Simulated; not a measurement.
Ga₂Pt:
```
CELL_PARAMETERS angstrom
      0.00000     3.00382     3.00382
      3.00382     0.00000     3.00382
      3.00382     3.00382     0.00000
ATOMIC_POSITIONS crystal
  Pt 0.00000 0.00000 0.00000
  Ga 0.25000 0.25000 0.25000
  Ga 0.75000 0.75000 0.75000
```

Relaxed with PBE. Special points in fractions of this cell's reciprocal vectors: Γ (0.000, 0.000, 0.000); X (0.500, 0.000, 0.500); U (0.625, 0.250, 0.625); K (0.375, 0.375, 0.750); L (0.500, 0.500, 0.500); W (0.500, 0.250, 0.750).

Problem. List the band energies nearest the Fermi level at these points for plane-wave PAW PBE.

Solution. In eV from the Fermi level; about four levels below and three above (degenerate sets whole), none deeper than 8.9 eV; points with the same levels are listed once.

```csv
k,below,above
Γ,-4.77 -4.77 -4.77 -3.16 -3.16 -0.11,5.00 5.00 5.00
X,-2.97 -2.76 -1.69 -1.69,1.66 4.16 10.09 10.09
U,-3.37 -2.84 -1.93 -0.61,2.58 6.01 7.46
L,-4.33 -4.33 -3.26 -3.06 -3.06,1.29 1.29 2.96
W,-2.89 -2.72 -2.72 -0.87,4.69 4.69 7.01
```

Space group Fm-3m (fluorite or antifluorite type). The workflow started from an entry of the Crystallography Open Database (COD). Its standing as an ambient phase is unchecked. The cell was relaxed with PBE under the symmetry of its start; whether a distortion lowers the energy is not shown. The run is not spin-polarised. Spin–orbit coupling is left out wherever it is not named.

Potentials: the later of the program's two PAW sets.
